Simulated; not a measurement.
AlN (wurtzite, P6_3mc) at seven volumes, plane-wave PAW PBEsol, shape and atoms relaxed at each. One row is withheld.

| V (Å³/atom) | P (GPa) | gap on the k-mesh (eV) |
|---|---|---|
| 9.518 | 22.60 | 4.87 |
| 9.832 | 13.95 | 4.61 |
| 10.146 | 6.46 | 4.35 |
| 10.460 | -0.01 | 4.10 |
| 10.774 | -5.61 | 3.85 |
| 11.087 | ? | ? |
| 11.401 | -14.63 | 3.39 |

Task: Fit the shown pressures and predict the withheld one.

Result: P = (3/2)B₀(x^(7/2) − x^(5/2))[1 + (3/4)(B′ − 4)(x − 1)] with x = (V₀/V)^(2/3). Least squares on the six rows gives V₀ = 10.460 Å³/atom, B₀ = 200 GPa, B′ = 3.82. At V = 11.087, x = 0.9619 and P = -10.42 GPa. The run itself gave -10.45 GPa.

Task: Do the same for the gap.

Result: A parabola in y = ln(V/V₀) gives E_g = 4.10 + (-8.2)y + (0)y² eV; at y = 0.0582 that is 3.62 eV. The run gave 3.62 eV.

The cell was relaxed with PBEsol under the symmetry of its start.

Potentials: the earlier of the program's two PAW sets. The files were generated under PBE; for other functionals the program regenerates the frozen cores, and for LDA and PBEsol the local potential too.
